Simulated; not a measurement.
Single point with PBE, no spin polarisation. Cutoff 420 eV, PAW datasets, 6×6×6 Γ-centred k mesh, fermi-dirac filling (width 0.1 eV).

Computed maps in the lattice plane spanned by b (left to right, 7.29 Å, 22 points from zero) and c (bottom to top, 7.29 Å, 22 points from zero), 60° apart, at height 0.250 along a. The fields are smooth PAW ones with compensation charges, not the true ones near nuclei.

Valence density. Digits on a logarithmic scale: 0 up to 0.03 e/Å³, each further digit a factor of 1.6, 9 from 1.3 e/Å³ up:
```
4455432000013455544444
4577764200013577765434
4689987520013689987544
4689999742013689999754
3579849863102579759864
3468988974201368979975
3246899975200146899975
3124678875300014678875
2101356654200001356654
2100123432100000123333
1111111111000000001111
1234432000001232210000
1357764200012455432000
1478998530013577764200
1479999852014689987520
1369989984213689899742
1248998996312579849863
2125899997411368989974
3103589987410146899975
3100246775310024678875
3211123443211112456654
3333211111112233334444
```

ELF. Ten even steps from '0' (0.00) to '9' (0.89):
```
1367762000004777521111
2689998400027999974111
3799999840017999998511
2798789982006999789841
1599538996003899538972
0279857998200599857995
1048999998400179999997
3015899998500027999997
3001589987300001589997
1000026774100000036774
0000000121000000000120
0145520000001354200000
0489986200014788862000
0699999830027899998400
0599869982017999999840
0299602996006999789982
0069920698202899538996
2018996899500589857997
3002899999500158998997
2000169998400014799986
1000002564100000257763
0123200000001331012321
```

Q: The cell is Rb$_{2}$MoCl$_{6}$. Which atoms lie within 0.2 Å of this plane, and where (fractions of b and c)?

A: Rb at (0.25, 0.25), Cl at (0.77, 0.23), Cl at (0.77, 0.77), Cl at (0.23, 0.77). The whole cell:
```
Rb Cl Mo
1.0
     0.00000    5.15374    5.15374
     5.15374    0.00000    5.15374
     5.15374    5.15374    0.00000
Rb Cl Mo
2 6 1
Direct
  0.25000 0.25000 0.25000
  0.75000 0.75000 0.75000
  0.76980 0.23020 0.23020
  0.23020 0.76980 0.23020
  0.23020 0.76980 0.76980
  0.76980 0.23020 0.76980
  0.23020 0.23020 0.76980
  0.76980 0.76980 0.23020
  0.00000 0.00000 0.00000
```

Origin: a known structure type with other elements, at an estimated volume, so it need not be a known compound. Caveats: many states at the Fermi level without spin polarisation, so a magnetic state may lie lower.

The run behind this (9 atoms in its input) took 78 s (wall time) on one thread (processor not recorded). The program was a development build.
